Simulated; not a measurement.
Input, command and steps of a relaxation.

```yaml
crystal:
  lattice:
    - [3.4383126955, 1.9851107602, 6.2582454392]
    - [-3.4383126955, 1.9851107602, 6.2582454392]
    - [0.0, -3.9702215206, 6.2582454392]
  atoms:
    - { symbol: "Y", position: [0.05625, 0.44375, 0.75] }
    - { symbol: "Y", position: [0.75, 0.05625, 0.44375] }
    - { symbol: "Y", position: [0.44375, 0.75, 0.05625] }
    - { symbol: "Y", position: [0.94375, 0.55625, 0.25] }
    - { symbol: "Y", position: [0.25, 0.94375, 0.55625] }
    - { symbol: "Y", position: [0.55625, 0.25, 0.94375] }
    - { symbol: Au, position: [0.85218, 0.85218, 0.85218] }
    - { symbol: Au, position: [0.64782, 0.64782, 0.64782] }
    - { symbol: Au, position: [0.14782, 0.14782, 0.14782] }
    - { symbol: Au, position: [0.35218, 0.35218, 0.35218] }
basis:
  ecutwfc: 420
kpoints:
  mp_grid: { grid: [3, 3, 3] }
hamiltonian:
  xc: pbe
scf:
  occupations: { method: gaussian, width: 0.1 }
  lower_state_search: "off"
output:
  forces: true
  stress: true
  eigenvalues: true
relax:
  adjacent_minimum: "off"
  f_tol: 0.04
  max_steps: 70
  cell: { stress_tol: 0.4 }
```

```bash
dft run input.yaml --threads 1 --pin off --max-ram 2560MiB --backend cpu --events-out ev --progress --plain --runs-dir out
```

Computed with DFT PBE, scalar-relativistic, plane waves, PAW.

Of 12 frames 10 are shown, positions in Å and forces in eV/Å; the SCF threshold varies from step to step. Steps run on the plane waves of an earlier cell, with a Pulay correction in the pressure. The basis is chosen afresh for the last frame, the zero of the energies, and at times for earlier ones too; energy and pressure step there, also at an unchanged geometry. The mark taken_back stands on steps that the optimiser undid.

```xyz
10
Lattice="3.4383 1.9851 6.2582 -3.4383 1.9851 6.2582 0.0000 -3.9702 6.2582" Properties=species:S:1:pos:R:3:forces:R:3 pbc="T T T" step=1 free_energy_over_end_meV_per_atom=254.32 pressure_GPa=15.16
Y    -1.3323   -1.9851    7.8228   -0.3178    0.0000    0.0000
Y     2.3853   -0.1613    7.8228    0.1589   -0.2752    0.0000
Y    -1.0530    2.1464    7.8228    0.1589    0.2752    0.0000
Y     1.3323    1.9851   10.9519    0.3178    0.0000    0.0000
Y    -2.3853    0.1613   10.9519   -0.1589    0.2752    0.0000
Y     1.0530   -2.1464   10.9519   -0.1589   -0.2752    0.0000
Au    0.0000    0.0000   15.9995    0.0000    0.0000   -0.6770
Au    0.0000    0.0000   12.1626    0.0000    0.0000    0.6770
Au    0.0000    0.0000    2.7753    0.0000    0.0000    0.6770
Au    0.0000    0.0000    6.6121    0.0000    0.0000   -0.6770
10
Lattice="3.6069 2.0825 6.5183 -3.6069 2.0825 6.5183 0.0000 -4.1649 6.5183" Properties=species:S:1:pos:R:3:forces:R:3 pbc="T T T" step=2 free_energy_over_end_meV_per_atom=55.81 pressure_GPa=2.41
Y    -1.4084   -2.0825    8.1479   -0.0868    0.0000    0.0000
Y     2.5077   -0.1785    8.1479    0.0434   -0.0752    0.0000
Y    -1.0992    2.2610    8.1479    0.0434    0.0752    0.0000
Y     1.4084    2.0825   11.4071    0.0868    0.0000    0.0000
Y    -2.5077    0.1785   11.4071   -0.0434    0.0752    0.0000
Y     1.0992   -2.2610   11.4071   -0.0434   -0.0752    0.0000
Au    0.0000    0.0000   16.6253    0.0000    0.0000   -0.3199
Au    0.0000    0.0000   12.7072    0.0000    0.0000    0.3199
Au    0.0000    0.0000    2.9297    0.0000    0.0000    0.3199
Au    0.0000    0.0000    6.8478    0.0000    0.0000   -0.3199
10
Lattice="3.6483 2.1064 6.5542 -3.6483 2.1064 6.5542 0.0000 -4.2127 6.5542" Properties=species:S:1:pos:R:3:forces:R:3 pbc="T T T" step=3 free_energy_over_end_meV_per_atom=42.00 pressure_GPa=0.23
Y    -1.3493   -2.1064    8.1927   -0.1234    0.0000    0.0000
Y     2.4988   -0.1153    8.1927    0.0617   -0.1068    0.0000
Y    -1.1495    2.2217    8.1927    0.0617    0.1068    0.0000
Y     1.3493    2.1064   11.4698    0.1234    0.0000    0.0000
Y    -2.4988    0.1153   11.4698   -0.0617    0.1068    0.0000
Y     1.1495   -2.2217   11.4698   -0.0617   -0.1068    0.0000
Au    0.0000    0.0000   16.6125    0.0000    0.0000   -0.2435
Au    0.0000    0.0000   12.8813    0.0000    0.0000    0.2435
Au    0.0000    0.0000    3.0500    0.0000    0.0000    0.2435
Au    0.0000    0.0000    6.7813    0.0000    0.0000   -0.2435
10
Lattice="3.5570 2.0536 6.9503 -3.5570 2.0536 6.9503 0.0000 -4.1073 6.9503" Properties=species:S:1:pos:R:3:forces:R:3 pbc="T T T" step=5 free_energy_over_end_meV_per_atom=28.56 pressure_GPa=-1.93
Y    -1.1102   -2.0536    8.6878    0.1329    0.0000    0.0000
Y     2.3336    0.0654    8.6878   -0.0664    0.1151    0.0000
Y    -1.2234    1.9882    8.6878   -0.0664   -0.1151    0.0000
Y     1.1102    2.0536   12.1629   -0.1329    0.0000    0.0000
Y    -2.3336   -0.0654   12.1629    0.0664   -0.1151    0.0000
Y     1.2234   -1.9882   12.1629    0.0664    0.1151    0.0000
Au    0.0000    0.0000   17.2768    0.0000    0.0000    0.1327
Au    0.0000    0.0000   13.9993    0.0000    0.0000   -0.1327
Au    0.0000    0.0000    3.5739    0.0000    0.0000   -0.1327
Au    0.0000    0.0000    6.8514    0.0000    0.0000    0.1327
10
Lattice="3.4829 2.0108 7.0450 -3.4829 2.0108 7.0450 0.0000 -4.0217 7.0450" Properties=species:S:1:pos:R:3:forces:R:3 pbc="T T T" step=6 free_energy_over_end_meV_per_atom=21.34 pressure_GPa=-1.82
Y    -0.9474   -2.0108    8.8063    0.2813    0.0000    0.0000
Y     2.2151    0.1850    8.8063   -0.1406    0.2436    0.0000
Y    -1.2678    1.8259    8.8063   -0.1406   -0.2436    0.0000
Y     0.9474    2.0108   12.3288   -0.2813    0.0000    0.0000
Y    -2.2151   -0.1850   12.3288    0.1406   -0.2436    0.0000
Y     1.2678   -1.8259   12.3288    0.1406    0.2436    0.0000
Au    0.0000    0.0000   17.3215    0.0000    0.0000    0.4493
Au    0.0000    0.0000   14.3812    0.0000    0.0000   -0.4493
Au    0.0000    0.0000    3.8137    0.0000    0.0000   -0.4493
Au    0.0000    0.0000    6.7539    0.0000    0.0000    0.4493
10
Lattice="3.4631 1.9994 6.8751 -3.4631 1.9994 6.8751 0.0000 -3.9988 6.8751" Properties=species:S:1:pos:R:3:forces:R:3 pbc="T T T" step=7 free_energy_over_end_meV_per_atom=8.67 pressure_GPa=0.40
Y    -0.9312   -1.9994    8.5938    0.2858    0.0000    0.0000
Y     2.1972    0.1933    8.5938   -0.1429    0.2475    0.0000
Y    -1.2659    1.8062    8.5938   -0.1429   -0.2475    0.0000
Y     0.9312    1.9994   12.0314   -0.2858    0.0000    0.0000
Y    -2.1972   -0.1933   12.0314    0.1429   -0.2475    0.0000
Y     1.2659   -1.8062   12.0314    0.1429    0.2475    0.0000
Au    0.0000    0.0000   16.9336    0.0000    0.0000    0.2334
Au    0.0000    0.0000   14.0042    0.0000    0.0000   -0.2334
Au    0.0000    0.0000    3.6916    0.0000    0.0000   -0.2334
Au    0.0000    0.0000    6.6210    0.0000    0.0000    0.2334
10
Lattice="3.4441 1.9885 6.8963 -3.4441 1.9885 6.8963 0.0000 -3.9769 6.8963" Properties=species:S:1:pos:R:3:forces:R:3 pbc="T T T" step=8 free_energy_over_end_meV_per_atom=4.50 pressure_GPa=0.40
Y    -0.8844   -1.9885    8.6204    0.1895    0.0000    0.0000
Y     2.1643    0.2283    8.6204   -0.0948    0.1641    0.0000
Y    -1.2798    1.7602    8.6204   -0.0948   -0.1641    0.0000
Y     0.8844    1.9885   12.0685   -0.1895    0.0000    0.0000
Y    -2.1643   -0.2283   12.0685    0.0948   -0.1641    0.0000
Y     1.2798   -1.7602   12.0685    0.0948    0.1641    0.0000
Au    0.0000    0.0000   16.9726    0.0000    0.0000    0.1278
Au    0.0000    0.0000   14.0607    0.0000    0.0000   -0.1278
Au    0.0000    0.0000    3.7163    0.0000    0.0000   -0.1278
Au    0.0000    0.0000    6.6282    0.0000    0.0000    0.1278
10
Lattice="3.4679 2.0022 6.8331 -3.4679 2.0022 6.8331 0.0000 -4.0044 6.8331" Properties=species:S:1:pos:R:3:forces:R:3 pbc="T T T" step=10 free_energy_over_end_meV_per_atom=6.69 pressure_GPa=-0.47 taken_back
Y    -0.7964   -2.0022    8.5414   -0.1896    0.0000    0.0000
Y     2.1322    0.3114    8.5414    0.0948   -0.1642    0.0000
Y    -1.3357    1.6908    8.5414    0.0948    0.1642    0.0000
Y     0.7964    2.0022   11.9579    0.1896    0.0000    0.0000
Y    -2.1322   -0.3114   11.9579   -0.0948    0.1642    0.0000
Y     1.3357   -1.6908   11.9579   -0.0948   -0.1642    0.0000
Au    0.0000    0.0000   16.8454    0.0000    0.0000   -0.4841
Au    0.0000    0.0000   13.9035    0.0000    0.0000    0.4841
Au    0.0000    0.0000    3.6539    0.0000    0.0000    0.4841
Au    0.0000    0.0000    6.5958    0.0000    0.0000   -0.4841
10
Lattice="3.4531 1.9937 6.8343 -3.4531 1.9937 6.8343 0.0000 -3.9873 6.8343" Properties=species:S:1:pos:R:3:forces:R:3 pbc="T T T" step=11 free_energy_over_end_meV_per_atom=0.41 pressure_GPa=-0.01
Y    -0.8077   -1.9937    8.5429   -0.0015    0.0000    0.0000
Y     2.1304    0.2973    8.5429    0.0007   -0.0013    0.0000
Y    -1.3227    1.6963    8.5429    0.0007    0.0013    0.0000
Y     0.8077    1.9937   11.9601    0.0015    0.0000    0.0000
Y    -2.1304   -0.2973   11.9601   -0.0007    0.0013    0.0000
Y     1.3227   -1.6963   11.9601   -0.0007   -0.0013    0.0000
Au    0.0000    0.0000   16.7982    0.0000    0.0000    0.0017
Au    0.0000    0.0000   13.9563    0.0000    0.0000   -0.0017
Au    0.0000    0.0000    3.7048    0.0000    0.0000   -0.0017
Au    0.0000    0.0000    6.5467    0.0000    0.0000    0.0017
10
Lattice="3.4531 1.9937 6.8343 -3.4531 1.9937 6.8343 0.0000 -3.9873 6.8343" Properties=species:S:1:pos:R:3:forces:R:3 pbc="T T T" step=12 free_energy_over_end_meV_per_atom=0.00 pressure_GPa=0.00
Y    -0.8077   -1.9937    8.5429   -0.0016    0.0000    0.0000
Y     2.1304    0.2973    8.5429    0.0008   -0.0014    0.0000
Y    -1.3227    1.6963    8.5429    0.0008    0.0014    0.0000
Y     0.8077    1.9937   11.9601    0.0016    0.0000    0.0000
Y    -2.1304   -0.2973   11.9601   -0.0008    0.0014    0.0000
Y     1.3227   -1.6963   11.9601   -0.0008   -0.0014    0.0000
Au    0.0000    0.0000   16.7982    0.0000    0.0000    0.0026
Au    0.0000    0.0000   13.9563    0.0000    0.0000   -0.0026
Au    0.0000    0.0000    3.7048    0.0000    0.0000   -0.0026
Au    0.0000    0.0000    6.5467    0.0000    0.0000    0.0026
```

The start puts this composition into another compound's structure type, which needn't suit it. At the end the space group is R-3c (tolerance 0.05 Å).

It took 58 s on 1 thread of Intel(R) Xeon(R) 6975P-C (Granite Rapids), on a shared host, peak memory 0.63 GiB.

The k mesh is coarse. Spin–orbit coupling is left out, which can shift energies with elements as heavy as these.